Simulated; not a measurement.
A run. Input:

Input:
```yaml
crystal:
  lattice:
    - [4.5145735562, 0.0, 0.0]
    - [-2.2572867781, 3.9097353869, 0.0]
    - [0.0, 0.0, 2.7993320042]
  atoms:
    - { symbol: Ti, position: [0.0, 0.0, 0.0] }
    - { symbol: Ti, position: [0.3333333333, 0.6666666667, 0.5] }
    - { symbol: Ti, position: [0.6666666667, 0.3333333333, 0.5] }
kpoints:
  mp_grid: { grid: [11, 11, 15] }
  band_path:
    path:
      - [[0.0, 0.0, 0.0], [0.5, 0.0, 0.0], [0.3333333333, 0.3333333333, 0.0], [0.0, 0.0, 0.0], [0.0, 0.0, 0.5], [0.5, 0.0, 0.5], [0.3333333333, 0.3333333333, 0.5], [0.0, 0.0, 0.5]]  # Γ-M-K-Γ-A-L-H-A
      - [[0.5, 0.0, 0.5], [0.5, 0.0, 0.0]]  # L-M
      - [[0.3333333333, 0.3333333333, 0.5], [0.3333333333, 0.3333333333, 0.0]]  # H-K
    npoints: 12
basis: { xc_grid: 2 }
hamiltonian:
  xc: pbesol
  pseudopotentials: { kind: paw }
scf:
  n_extra_bands: 8
  convergence: { dr2_threshold: 0.0000000001 }
  occupations: { method: gaussian, width: 0.1 }
checkpoint: { write: metal.run }
output:
  forces: true
  stress: true
  eigenvalues: true
  cutoff_correction: 700 eV
  dos:
    e_range: [-15.0, 12.0]
    de: 0.05
    nscf_kmesh: { grid: [16, 16, 22] }
    projected: { site_lists: { cell: [Ti] } }
```

Output (shortened):

```
Pseudopotential: Ti, paw, valence charge 12
Functional definition: PBEsol
Crystal: 3 atoms, lattice volume = 49.410 Å³
Basis set: ecut = 420 eV, 951 PW (Γ), exchange–correlation on 64×64×40 points (8 copies of the dense FFT grid, shifted against one another)
Bands: 26, of which v1, the nominal top of the filled ones, is band 18 counted from 1 (17 counted from 0)
Symmetry: 24 space group operations
Space group: P6/mmm (ITA 191), of the structure as read, at distance tolerance 3.7e-5 Å
k-points: 128 of 1815
SCF iter   1: F=—  HF=-7421.761785 eV  |F-HF|=—  |Δ(HF+E_count)|=         —  Δρ=1.30e-2  dr2=9.24e-2  ethr=1.77e-3  ⟨swp⟩=4.1  Hψ=12404  notcnv=0
preconditioner: auto → none
SCF iter   2: F=—  HF=-7421.745421 eV  |F-HF|=—  |Δ(HF+E_count)|=   1.64e-2  Δρ=7.52e-3  dr2=3.98e-2  ethr=2.57e-4  ⟨swp⟩=2.0  Hψ=5004  notcnv=0  defer=307
SCF iter   3: F=—  HF=-7421.738754 eV  |F-HF|=—  |Δ(HF+E_count)|=   6.67e-3  Δρ=1.20e-3  dr2=1.06e-3  ethr=1.11e-4  ⟨swp⟩=2.0  Hψ=4001  notcnv=0  defer=307
SCF iter   4: F=—  HF=-7421.738662 eV  |F-HF|=—  |Δ(HF+E_count)|=   9.18e-5  Δρ=2.77e-4  dr2=2.85e-5  ethr=2.94e-6  ⟨swp⟩=2.0  Hψ=3682  notcnv=0  defer=307
SCF iter   5: F=—  HF=-7421.738603 eV  |F-HF|=—  |Δ(HF+E_count)|=   5.96e-5  Δρ=7.00e-5  dr2=4.71e-6  ethr=7.91e-8  ⟨swp⟩=2.9  Hψ=5646  notcnv=0  defer=307
SCF iter   6: F=—  HF=-7421.738602 eV  |F-HF|=—  |Δ(HF+E_count)|=   1.19e-6  Δρ=1.38e-5  dr2=6.42e-8  ethr=1.31e-8  ⟨swp⟩=1.3  Hψ=3201  notcnv=0  defer=307
SCF iter   7: F=—  HF=-7421.738602 eV  |F-HF|=—  |Δ(HF+E_count)|=   8.97e-7  Δρ=2.01e-6  dr2=2.62e-9  ethr=1.78e-10  ⟨swp⟩=2.1  Hψ=4860  notcnv=0  defer=307
SCF iter   8: F=-7421.738602 eV  HF=-7421.738602 eV  |F-HF|=1.46e-11  |Δ(HF+E_count)|=  1.73e-10  Δρ=2.14e-7  dr2=1.15e-11  ethr=1.00e-12  ⟨swp⟩=6.5  Hψ=13772  notcnv=0
SCF 1 converged in 8 iterations: F = -7421.738602 eV  dr2 = 1.15e-11
NSCF: frozen V_eff on 111 k-points
NSCF: frozen V_eff on 360 k-points
SCF converged after 8 iterations
Free energy (F): -7421.738602 eV
Harris-Foulkes:  -7421.738602 eV  (|F-HF|=1.46e-11)
Internal energy: -7421.724913 eV  (E = F + TS)
E sigma→0 (E₀):  -7421.731758 eV
Entropy (-TS):   -0.013689 eV (-4.563 meV/atom)
Estimated correction to a cutoff of 700 eV: -0.003485 eV
Fermi energy:    13.987404 eV
--- Per-component energies (eV) ---
  E_band       = -442.484834
  E_kinetic    = 820.280787
  E_local      = -2361.895376  (includes V_loc(G=0)·N_el)
  E_nonlocal   = 28.570763
  E_hartree    = 974.508597
  E_xc         = -291.174397
  E_vxc        = -365.952409  (∫ρ·V_xc dr)
  E_paw        = -3068.070850  (= ΣΔE_a)
  E_vpaw       = -512.506289  (= ΣTr[D̂ρ^β])
  E_aug_tail   = 0.000345  (compensation charges beyond the density's cutoff)
  E_ewald      = -3524.362935
  E_core_change = 0.418153  (= ΣΔE_core)
  E_smearing   = -0.013689  (= −TS)
  E_closure    =  0.000000  (closes the sum)
  Σ components = -7421.738602   (vs F -7421.738602, Δ=0.00e0)
  [band-id]    e_kinetic+e_local+e_nonlocal+2·e_hartree+e_vxc+e_vpaw+e_augmentation_tail = -442.484984   (vs E_band -442.484834, Δ=-1.50e-4)
--- Forces (eV/Å), atoms counted from 1 ---
  atom   1  Ti     0.00000000     0.00000000     0.00000000
  atom   2  Ti     0.00000000     0.00000000     0.00000000
  atom   3  Ti     0.00000000     0.00000000     0.00000000
  max |Σ_I F_I| component: 5.55e-17 eV/Å
--- Stress (GPa, compression-positive) ---
        0.004583       0.000000       0.000000
        0.000000       0.004583       0.000000
        0.000000       0.000000       0.003415
  P = ⅓ Tr σ = 0.0042 GPa (0.042 kbar)
--- Band table (eV; the first three rows and the last of 128) ---
  k-point 0: bands = ["-42.5539", "-42.2895", "-42.0986", "-19.0004", "-19.0004", "-18.9172", "-18.9172", "-18.5781", "-18.3590", "-18.2687", "-18.2339", "-18.2339", "7.8199", "11.9248", "13.2702", "13.2702", "13.3693", "13.3693", "13.9790", "14.6987", …
  k-point 1: bands = ["-42.5504", "-42.2875", "-42.0959", "-18.9954", "-18.9954", "-18.9142", "-18.9142", "-18.5988", "-18.3843", "-18.2896", "-18.2344", "-18.2344", "7.9246", "12.0092", "13.1953", "13.1953", "13.3158", "13.3158", "14.1181", "14.7886", …
  k-point 2: bands = ["-42.5403", "-42.2818", "-42.0885", "-18.9813", "-18.9813", "-18.9055", "-18.9055", "-18.6569", "-18.4557", "-18.3485", "-18.2360", "-18.2360", "8.2311", "12.2402", "12.9884", "12.9884", "13.1685", "13.1685", "14.5257", "15.0564", …
  k-point 127: bands = ["-42.4700", "-42.1526", "-42.1313", "-19.1841", "-19.0293", "-18.9874", "-18.7678", "-18.7207", "-18.6990", "-18.5853", "-18.5097", "-18.1671", "11.2393", "12.3011", "12.6004", "12.7775", "12.9720", "13.0369", "14.3571", "14.6540", …
```

Cost: around 26 core-seconds (rough) on shared cores.

This is a known high-pressure phase of the composition, computed here at zero pressure and temperature. Symmetry was held in the PBEsol relaxation; its stability against distortions is not shown here. No spin polarisation was allowed.

Potentials: the later of the program's two PAW sets.

The program is a plane-wave DFT code.
